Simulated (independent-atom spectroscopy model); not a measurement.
X-ray reflectivity of CaF₂ / Si₃N₄ / SiC

Model calculation of the specular X-ray reflectivity by Parratt recursion with Névot-Croce roughness and Henke factors; no beam divergence or background; θ is the grazing angle of incidence, not 2θ. Photon energy 10000 eV; layers from the top.

```csv
layer,density (g/cm³),thickness (nm),roughness of its top (nm)
CaF₂,3.11,2.85,0.54
Si₃N₄,2.75,6.18,0.62
SiC,3.21,substrate,0.48
```

| θ (°) | log₁₀ R |
| --- | --- |
| 0.1 | -0.01 |
| 0.15 | -0.02 |
| 0.2 | -0.05 |
| 0.25 | -1.49 |
| 0.3 | -1.87 |
| 0.35 | -2.01 |
| 0.4 | -2.17 |
| 0.45 | -2.39 |
| 0.5 | -2.66 |
| 0.55 | -2.95 |
| 0.6 | -3.21 |
| 0.65 | -3.37 |
| 0.7 | -3.44 |
| 0.75 | -3.50 |
| 0.8 | -3.60 |
| 0.85 | -3.77 |
| 0.9 | -4.00 |
| 0.95 | -4.26 |
| 1 | -4.49 |
| 1.05 | -4.60 |
| 1.1 | -4.62 |
| 1.15 | -4.65 |
| 1.2 | -4.74 |
| 1.25 | -4.91 |
| 1.3 | -5.14 |
| 1.35 | -5.40 |
| 1.4 | -5.55 |
| 1.45 | -5.55 |
| 1.5 | -5.51 |
| 1.55 | -5.53 |
| 1.6 | -5.62 |
| 1.65 | -5.79 |
| 1.7 | -6.02 |
| 1.75 | -6.26 |
| 1.8 | -6.38 |
| 1.85 | -6.38 |
| 1.9 | -6.37 |
| 1.95 | -6.41 |
| 2 | -6.53 |
| 2.05 | -6.74 |
| 2.1 | -7.01 |
| 2.15 | -7.30 |
| 2.2 | -7.44 |
| 2.25 | -7.42 |
| 2.3 | -7.40 |
| 2.35 | -7.45 |
| 2.4 | -7.59 |
| 2.45 | -7.83 |
| 2.5 | -8.15 |
| 2.55 | -8.48 |

The reflectivity stays below one half from 0.25° on. Away from its ends the grid shows 2 minima deeper than 0.02 in log₁₀ R, and log₁₀ R is -8.5 at 2.55°.
